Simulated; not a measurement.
Relaxation of RaHg3 in the AuCu3-type structure, step by step

The computed numbers are results of PBE, scalar-relativistic (no spin polarisation) in a plane-wave PAW code at 600 eV, 5×3×5 k-mesh, Gaussian smearing of 0.05 eV. The datasets are the program's generated set soft_2.

The start was a prototype's sites filled with these elements, not a measured cell.

```yaml
crystal:
  lattice:
    - [5.1771406603, 0.0, 0.0]
    - [0.0, 10.3542813206, 0.0]
    - [0.0, 0.0, 5.1771406603]
  atoms:
    - { symbol: Ra, position: [-0.0395257328, -0.0004147803, -0.0260213614] }
    - { symbol: Hg, position: [-0.0140199795, 0.2375495249, 0.4911047909] }
    - { symbol: Hg, position: [0.5259532723, 0.2491654731, -0.0169318707] }
    - { symbol: Hg, position: [0.5207201506, 0.023445441, 0.5081091914] }
    - { symbol: Ra, position: [-0.0308157743, 0.5019381902, -0.0062797554] }
    - { symbol: Hg, position: [0.0140167224, 0.7288572367, 0.5288536016] }
    - { symbol: Hg, position: [0.5183608697, 0.7534800579, -0.0395851603] }
    - { symbol: Hg, position: [0.5311780232, 0.5086010903, 0.4318771926] }
basis:
  ecutwfc: 600
  ecutrho_ratio: 5
kpoints:
  mp_grid: { grid: [5, 3, 5] }
hamiltonian:
  xc: pbe
scf:
  occupations: { method: gaussian, width: 0.05 }
output:
  forces: true
  stress: true
  eigenvalues: true
relax:
  f_tol: 0.02
  max_steps: 80
  cell: { stress_tol: 0.2, fix: [volume] }
```

Launched as:
```sh
dft run input.yaml --threads 2 --pin off --max-ram 2662MiB --backend cpu --events-out ev --progress --plain --runs-dir out
```

Positions (Å) and forces (eV/Å) at the first step:

```xyz
8
Lattice="5.177 0.000 0.000 0.000 10.354 0.000 0.000 0.000 5.177" Properties=species:S:1:pos:R:3:forces:R:3 pbc="T T T"
Ra   -0.205   -0.004   -0.135    0.738   -0.158    0.371
Hg   -0.073    2.460    2.543    0.110    0.216   -0.093
Hg    2.723    2.580   -0.088   -0.389    0.073    0.059
Hg    2.696    0.243    2.631   -0.432   -0.008   -0.265
Ra   -0.160    5.197   -0.033    0.760   -0.299   -0.270
Hg    0.073    7.547    2.738    0.101    0.292   -0.284
Hg    2.684    7.802   -0.205   -0.356   -0.075   -0.031
Hg    2.750    5.266    2.236   -0.533   -0.040    0.513
```

**Question.** Where does the relaxation end?

**Answer.** After 11 further evaluations the energy is 67.6 meV/atom lower and the largest force component 0.011 eV/Å; space group Pm.
```xyz
8
Lattice="4.992 0.000 0.008 0.000 10.270 0.001 0.008 0.000 5.414" Properties=species:S:1:pos:R:3 pbc="T T T"
Ra    0.013   -0.057    0.044
Hg    0.020    2.571    2.730
Hg    2.507    2.571    0.119
Hg    2.516    0.599    2.800
Ra    0.013    5.198    0.040
Hg    0.031    7.704    2.641
Hg    2.512    7.708   -1.021
Hg    2.516    4.544    2.796
```

The course:

```csv
step,E − E(end) (meV/atom),largest force component (eV/Å),P (GPa),a (Å),b (Å),c (Å),accepted
1,67.63,0.760,1.02,5.177,10.354,5.177,yes
2,22.96,0.164,0.25,5.176,10.333,5.189,yes
3,15.18,0.078,0.19,5.183,10.288,5.205,yes
4,11.41,0.072,0.20,5.171,10.309,5.207,yes
5,6.49,0.100,0.19,5.138,10.372,5.208,yes
6,2.61,0.067,0.20,5.102,10.431,5.215,yes
7,0.76,0.042,0.15,5.032,10.377,5.314,yes
8,4.29,0.239,0.27,5.009,10.313,5.373,no
9,0.13,0.018,0.09,5.014,10.226,5.413,yes
10,0.08,0.027,0.09,5.005,10.197,5.438,yes
11,0.00,0.012,0.07,4.992,10.270,5.414,yes
12,0.00,0.011,0.07,4.992,10.270,5.414,yes
```

Late in the path the plane-wave basis is renewed for the changed cell, which shifts energy and pressure at the same geometry (Pulay error), so rows before the renewal hold an offset.

Step 2 in full:

```xyz
8
Lattice="5.176 0.007 -0.008 0.013 10.333 -0.013 -0.008 -0.006 5.189" Properties=species:S:1:pos:R:3:forces:R:3 pbc="T T T"
Ra   -0.032   -0.033   -0.048    0.164   -0.090    0.099
Hg   -0.096    2.502    2.546    0.022    0.096   -0.053
Hg    2.652    2.584   -0.066   -0.092   -0.008    0.044
Hg    2.617    0.256    2.593   -0.093    0.042   -0.062
Ra    0.018    5.113   -0.101    0.111   -0.069    0.009
Hg    0.057    7.611    2.628    0.028    0.131   -0.138
Hg    2.644    7.747   -0.251   -0.088   -0.043   -0.026
Hg    2.649    5.246    2.354   -0.052   -0.059    0.127
```

It took about 80 core-minutes on a shared host.

For elements this heavy, spin–orbit coupling would shift levels and gaps; it isn't included here. The k-mesh is coarse, so small energy differences aren't converged.
